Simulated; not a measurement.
TiZnSiO₅ — Zn-67 NMR of the central transition

Cell: a Materials Project structure (computed, not necessarily an observed phase).

```
Ti Zn Si O
1.0
     5.44768    0.00000    0.00000
    -0.66274    5.40792    0.00000
    -2.12996   -2.44748    6.63478
Ti Zn Si O
2 2 2 10
Direct
  0.50532 0.99090 0.49105
  0.49127 0.00846 0.99023
  0.08489 0.17767 0.64478
  0.66335 0.58313 0.13725
  0.86645 0.67625 0.76787
  0.17207 0.36456 0.27278
  0.69608 0.73893 0.92209
  0.81350 0.86771 0.63077
  0.35510 0.30805 0.12818
  0.22584 0.18269 0.41774
  0.26867 0.67487 0.41711
  0.85836 0.30688 0.14245
  0.79734 0.36296 0.63353
  0.18077 0.75678 0.90180
  0.59315 0.92418 0.26456
  0.42881 0.11145 0.77082
```

Atoms are numbered from 1 in the order listed; like atoms form one site, named after its first atom.

The numbers come from a DFT calculation (r2SCAN, plane waves and PAW (field gradients read without the response of the frozen cores, which leaves them typically 4 to 6 % off), scalar-relativistic, 500 eV cutoff, Γ-centred 4×4×3 k-points, Fermi–Dirac smearing 0.02 eV).

Zn-67 has I = 5/2 and Q = 122.0 mb (Pyykkö 2018); at 35.2 T its Larmor frequency is ν₀ = 94.0 MHz. Only the quadrupole interaction is simulated: positions count from each site's isotropic chemical shift, and shift anisotropy, dipolar and J coupling are left out.

(1) Give C_Q, η, the quadrupolar product P_Q = |C_Q|(1 + η²/3)^½, the second-order isotropic shift and the breadth of the pattern (static powder) for each Zn site.

## Answers

(1) 

```json
{"site": "Zn3", "first shell": "4 O at 1.96–2.06 Å; also 4 O at 3.06–3.26 Å", "C_Q (MHz)": "26.2", "η": "0.82", "P_Q (MHz)": "28.9", "δ_QIS (ppm)": "-569", "breadth (kHz)": "398"}
{"site": "Zn4", "first shell": "4 O at 1.95–2.08 Å; also 4 O at 2.95–3.32 Å", "C_Q (MHz)": "27.2", "η": "0.81", "P_Q (MHz)": "29.9", "δ_QIS (ppm)": "-609", "breadth (kHz)": "425"}
```

δ_QIS = −(ν_Q²/30ν₀²)[I(I+1) − 3/4](1 + η²/3) × 10⁶ ppm with ν_Q = 3|C_Q|/[2I(2I−1)]; it falls as 1/B₀² in ppm, and the breadth as 1/B₀ in kHz.

At this cell the r2SCAN pressure is -6 GPa, so with r2SCAN the cell would shrink if it were relaxed. The entry's cell may itself be off. The largest force is 0.3 eV/Å, so the atoms aren't at the calculated equilibrium and relaxing them would move these values.

Hardware: 1 thread of Intel Xeon Platinum 8259CL CPU @ 2.50GHz (Skylake/Cascade Lake) (x86_64; 4 cores open to the job, memory cap 3.0 GiB, no GPU), a shared host with a load of 0.8 a core. Wall time 2.2 min, CPU time 2.2 min, peak memory 0.96 GiB.
